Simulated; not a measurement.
MgO (space group P6_3/mmc)

```
CELL_PARAMETERS angstrom
      3.49395     0.00000     0.00000
     -1.74697     3.02585     0.00000
      0.00000     0.00000     4.19407
ATOMIC_POSITIONS crystal
  Mg 0.66667 0.33333 0.75000
  Mg 0.33333 0.66667 0.25000
  O  0.66667 0.33333 0.25000
  O  0.33333 0.66667 0.75000
```

The slice is a (1 -1 0 0) plane (indices of the conventional cell) through the point (0.333, 0.667, 0.250) (fractional), spanned by u = [110] and v = [001] in vectors of this cell: u (3.49 Å) and v (4.19 Å, at 90° to u). It covers one period; positions are fractions (u, v).

The numbers are results of PBEsol (plane waves to 420 eV, PAW, scalar-relativistic), not measurements. k mesh 11×11×8. Near the nuclei the fields are pseudised (PAW); where an atom keeps semicore shells as valence, they peak there. MgO was relaxed with its symmetry unable to fall. This structure of MgO comes from the Materials Project and wasn't matched to a measured cell, so whether it has been observed is unchecked; the measured ambient cells at hand have space group No. 225.

Three fields on this plane, each scaled to ten steps between its own extremes (0 low, 9 high; the total valence density on a logarithmic scale, the potential cut 8 eV below its top; x marks points blanked near nuclei; v = 0 in the bottom row):

Map A
```
|xxxxxx036899998630xxxxx|
|xxxxx00468999986400xxxx|
|xxxxx01578999987510xxxx|
|xxxx0036799999976300xxx|
|xx00025689999998652000x|
|00013567889999887653100|
|23456778888888888776543|
|55567888877777788887655|
|xx57788876666667888775x|
|xxxx7887765445677887xxx|
|xxxxx78764333346787xxxx|
|xxxxx67654222245676xxxx|
|xxxxxx665321123566xxxxx|
|xxxxxx664311113466xxxxx|
|xxxxxx665321123566xxxxx|
|xxxxx67654222245676xxxx|
|xxxxx78764333346787xxxx|
|xxxx7887765445677887xxx|
|xx57788876666667888775x|
|55567888877777788887655|
|23456778888888888776543|
|00013567889999887653100|
|xx00025689999998652000x|
|xxxx0036799999976300xxx|
|xxxxx01578999987510xxxx|
|xxxxx00468999986400xxxx|
|xxxxxx036899998630xxxxx|
|xxxxxx036889988630xxxxx|
```

Map B
```
|xxxxxx444556655444xxxxx|
|xxxxx53345555554335xxxx|
|xxxxx33334444443333xxxx|
|xxxx4222333443332224xxx|
|xx54321122233222112345x|
|55443211111111111123445|
|66654321111111111234566|
|88765432100000012345678|
|xx98754210000001245789x|
|xxxx9753210000123579xxx|
|xxxxx86431000013468xxxx|
|xxxxx97532100123579xxxx|
|xxxxxx854211112458xxxxx|
|xxxxxx864211112468xxxxx|
|xxxxxx854211112458xxxxx|
|xxxxx97532100123579xxxx|
|xxxxx86431000013468xxxx|
|xxxx9753210000123579xxx|
|xx98754210000001245789x|
|88765432100000012345678|
|66654321111111111234566|
|55443211111111111123445|
|xx54321122233222112345x|
|xxxx4222333443332224xxx|
|xxxxx33334444443333xxxx|
|xxxxx53345555554335xxxx|
|xxxxxx444556655444xxxxx|
|xxxxxx444566665444xxxxx|
```

Map C
```
|xxxxxx343221122343xxxxx|
|xxxxx34443222234443xxxx|
|xxxxx34444333344443xxxx|
|xxxx2345544444455432xxx|
|xx01234555555555543210x|
|00012345666776665432100|
|00001245677887765421000|
|00001234678998764321000|
|xx10012467899876421001x|
|xxxx1123579999753211xxx|
|xxxxx11357999975311xxxx|
|xxxxx31247899874213xxxx|
|xxxxxx224689986422xxxxx|
|xxxxxx224689986422xxxxx|
|xxxxxx224689986422xxxxx|
|xxxxx31247899874213xxxx|
|xxxxx11357999975311xxxx|
|xxxx1123579999753211xxx|
|xx10012467899876421001x|
|00001234678998764321000|
|00001245677887765421000|
|00012345666776665432100|
|xx01234555555555543210x|
|xxxx2345544444455432xxx|
|xxxxx34444333344443xxxx|
|xxxxx34443222234443xxxx|
|xxxxxx343221122343xxxxx|
|xxxxxx343221122343xxxxx|
```

Assign the maps to these fields: density of the lowest conduction band (whole band as if filled, smooth part); valence electron density; electrostatic potential energy of an electron, from the cell's mean.

A is the electrostatic potential energy of an electron, from the cell's mean; B is the valence electron density; C is the density of the lowest conduction band (whole band as if filled, smooth part).
